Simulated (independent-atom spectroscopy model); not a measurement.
X-ray fluorescence of BaZrF₆

Material: BaZrF₆, density 4.733 g/cm³ (from a cell in the Crystallography Open Database). Calculated with the Sherman equation for a thick sample under monochromatic light: primary fluorescence only, ideal detector. Only a fixed set of main lines is modelled (Kα, Kβ; from Sc Lℓ, Lη, Lα, Lβ1-4,6,15, Lγ1-3; from Gd Mα and Mβ, which are rough), and Siegbahn partners within 80 eV are merged at their weighted mean. Lines under 1 keV or 0.3 % are left out.

Conditions: 40 keV photons, incidence 45°, take-off 45° from the surface.

| energy (keV) | assignment | relative intensity | depth (μm) |
| --- | --- | --- | --- |
| 4.465 | Ba Lα1,2 | 0.74 | 4.4 |
| 4.827 | Ba Lβ1 | 0.47 | 5.3 |
| 15.691 | Zr Kα2 | 7.4 | 36 |
| 15.775 | Zr Kα1 | 14.4 | 36 |
| 17.662 | Zr Kβ1,3 | 4.4 | 44 |
| 17.969 | Zr Kβ2 | 0.64 | 45 |
| 31.817 | Ba Kα2 | 53.5 | 67 |
| 32.194 | Ba Kα1 | 100.0 | 68 |
| 36.353 | Ba Kβ1,3 | 33.2 | 77 |
| 37.257 | Ba Kβ2 | 7.2 | 79 |

The depth is the 1/e sampling depth of each line in this geometry.

Problem. How do the shares of the listed intensity compare with the atomic fractions?

Solution. Ba: 87.9 % of the intensity, 12.5 % of the atoms; Zr: 12.1 % of the intensity, 12.5 % of the atoms. Excitation, fluorescence yield and absorption in the matrix differ from line to line. No peak is listed for F (not excited, outside the range or under the cut).
